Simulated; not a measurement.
Each is relaxed and computed with plane-wave PAW PBE. Which is the only metal?
A) AlAs, P6_222 (Al on 3c, As on 3d)
B) BAs, Pm-3n (B on 6c, As on 6d)
C) Te3As2, La2O3 or Ni2Al3 type
D) TaAs, P-6m2 (Ta on 1a, As on 1f)

D, TaAs, P-6m2 (Ta on 1a, As on 1f). TaAs: metal; AlAs: gap 0.71 eV (direct); Te3As2: gap 0.31 eV (indirect); BAs: gap 0.57 eV (indirect). Constructed cells (a structure type filled with these elements, in neither database checked): TaAs, P-6m2 (Ta on 1a, As on 1f); AlAs, P6_222 (Al on 3c, As on 3d); Te3As2, La2O3 or Ni2Al3 type. Typed or built starts, not in the databases checked: BAs, Pm-3n (B on 6c, As on 6d). Not the usual ambient phase: Te3As2, run here as a trigonal P-3m1 cell (the ambient phase is monoclinic); TaAs, P-6m2 (Ta on 1a, As on 1f); AlAs, P6_222 (Al on 3c, As on 3d); BAs, Pm-3n (B on 6c, As on 6d). All cells were relaxed under the symmetry of their starts (and spin orders); stability against distortions was not tested throughout. Rows with no word on spin ran without spin polarisation. Spin–orbit coupling is left out wherever it is not named.

Potentials: the later of the program's two PAW sets.
